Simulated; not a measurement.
VMo (space group Cmmm)

```xyz
2
Lattice="1.5256 -2.1974 0.0000 1.5256 2.1974 0.0000 0.0000 0.0000 4.2071" Properties=species:S:1:pos:R:3 pbc="T T T"
V      1.5256     0.0000     2.1035
Mo     0.0000     0.0000     0.0000
```

E(V) scan at fixed shape, V₀ the volume above. Symmetry pins the atoms to their sites.

Method: PBEsol (plane waves to 420 eV, PAW, scalar-relativistic). k mesh 18×18×11 (Γ-centred), Fermi-Dirac smearing 0.05 eV. E stands for the smeared free energy. Stress and pressure are positive under compression. With the shape held, the modulus is that of even scaling; a crystal free to change shape is softer. This structure of VMo comes from the Materials Project and wasn't matched to a measured cell, so whether it has been observed is unchecked. VMo is run without spin polarisation. VMo was relaxed with its symmetry unable to fall. ΔE is measured from the relaxed starting cell. The last digit holds for this mesh only.

| V (Å³/atom) | ΔE (meV/atom) |
|---|---|
| 13.258 | 42.2 |
| 13.399 | 28.8 |
| 13.540 | 18.1 |
| 13.681 | withheld |
| 13.822 | 4.4 |
| 13.963 | 1.1 |
| 14.104 | 0.0 |
| 14.245 | 1.0 |
| 14.386 | 4.1 |
| 14.527 | 9.1 |
| 14.668 | 15.8 |
| 14.809 | 24.3 |
| 14.950 | 34.5 |

**Question.** Fit a third-order Birch-Murnaghan form (E₀, V₀, B₀, B₀′ free) to the given rows and predict ΔE at V = 13.681.

**Answer.** Least squares on the 12 given rows: ΔE = E₀ + (9V₀B₀/16)·y²·[2 + (B₀′ − 4)y], y = (V₀/V)^(2/3) − 1, with V₀ = 14.104 Å³/atom, B₀ = 240.1 GPa (160.2 GPa = 1 eV/Å³; the term in eV is multiplied by 1000), B₀′ = 4.02, E₀ = 0.01 meV/atom; root-mean-square residual 0.03 meV/atom. At 13.681 the fit gives 10.0 meV/atom; the calculation gives 10.0 meV/atom, the same to the digits shown. For the pressure the fit gives 7.8 GPa against the computed 7.8 GPa.

(A scan under strain: stresses follow from slopes of the energy per volume, elastic moduli from its curvatures.)
